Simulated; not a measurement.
The calculation used DFT PBE, scalar-relativistic, plane waves, PAW. Cutoff 420 eV, Γ-centred meshes of about 0.25 Å⁻¹ or finer for metals and 0.3 Å⁻¹ for insulators (2π included), Gaussian smearing. No spin polarisation.

A search for Ca2Sn2N relaxed 27 candidates briefly (structure types from databases with the species swapped and random cells on Wyckoff sites, of up to 10 atoms) and refined the best few, then tested the leader with random kicks and phonons.

Energies over the elements count from the elements' standard structures at the same level (N₂ as a molecule), with no fitted energy shifts. The references include grey tin.

**Question.** What did the search find?

**Answer.** Space group Pmm2 (No. 25), orthorhombic, a = 3.387 Å, b = 6.703 Å, c = 5.161 Å. Around Ca lie 2 N at 2.36 Å, 4 Ca at 3.20–3.50 Å and 8 Sn at 3.43–3.58 Å; Sn on its first site is surrounded by 1 N at 2.14 Å, 1 N at 3.02 Å, 4 Sn at 3.35–3.39 Å and 8 Ca at 3.43–3.53 Å; around Sn on its second site lie 4 Sn at 3.35–3.39 Å and 8 Ca at 3.52–3.58 Å; N is surrounded by 1 Sn at 2.14 Å and 4 Ca at 2.36 Å. It came from a random cell (Pm). The next of the refined candidates, in P-3m1 (No. 164), is level with it within the noise. Its energy over the elements is −0.57 eV/atom, and it has no gap on the mesh. Its phonons show no mode under −5 cm⁻¹ on the q points computed, but dip to 6i cm⁻¹ between them, so its stability is open.

```cif
data_structure
_symmetry_space_group_name_H-M 'Pmm2'
_symmetry_Int_Tables_number 25
_cell_length_a 3.3869
_cell_length_b 6.7034
_cell_length_c 5.1612
_cell_angle_alpha 90.000
_cell_angle_beta 90.000
_cell_angle_gamma 90.000
_cell_volume 117.18
loop_
_atom_site_label
_atom_site_type_symbol
_atom_site_symmetry_multiplicity
_atom_site_Wyckoff_symbol
_atom_site_fract_x
_atom_site_fract_y
_atom_site_fract_z
_atom_site_occupancy
Ca1 Ca 2 g 0.00000 0.76134 0.95990 1
Sn1 Sn 1 c 0.50000 0.00000 0.47303 1
Sn2 Sn 1 d 0.50000 0.50000 0.45115 1
N1 N 1 c 0.50000 0.00000 0.88705 1
```

It is the lowest that this search found, not a proven ground state; larger cells weren't tried, and a mixture of other phases may lie lower. The runs of the search kept here took about 170 CPU minutes on Intel(R) Xeon(R) Platinum 8259CL CPU @ 2.50GHz (Skylake/Cascade Lake), a shared host. Some types were kept out of the candidates beforehand, so the set may lack a known form.
